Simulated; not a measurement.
CaF₂:
```cif
data_CaF2
_chemical_formula_sum 'Ca1 F2'
_space_group_name_H-M_alt 'P 1'
_space_group_IT_number 1
_cell_length_a 3.83274
_cell_length_b 3.83274
_cell_length_c 3.83274
_cell_angle_alpha 60.000
_cell_angle_beta 60.000
_cell_angle_gamma 60.000
loop_
_space_group_symop_operation_xyz
  'x, y, z'
loop_
_atom_site_label
_atom_site_type_symbol
_atom_site_fract_x
_atom_site_fract_y
_atom_site_fract_z
_atom_site_occupancy
Ca1 Ca 0.00000 0.00000 0.00000 1
F1 F 0.75000 0.75000 0.75000 1
F2 F 0.25000 0.25000 0.25000 1
```

Relaxed with PBEsol.

Give the optical modes at the zone centre with their infrared activity from DFPT, plane-wave PAW PBEsol.

Transverse frequencies, without the LO–TO term; a row sums one degenerate level.

```tsv
ω (cm⁻¹)	degeneracy	IR ((D/Å)²/amu)	activity	symmetry
249	3	20.01	IR	T1u
319	3	0.00	IR-inactive	T2g
```

How high does the top mode go among those that the LO–TO term moves?

465 cm⁻¹ for q along x.

Space group Fm-3m (fluorite). The cell was relaxed with PBEsol under the symmetry of its start; phonons on a q-mesh show no instability.

Potentials: the earlier of the program's two PAW sets. The files were generated under PBE; for other functionals the program regenerates the frozen cores, and for LDA and PBEsol the local potential too.
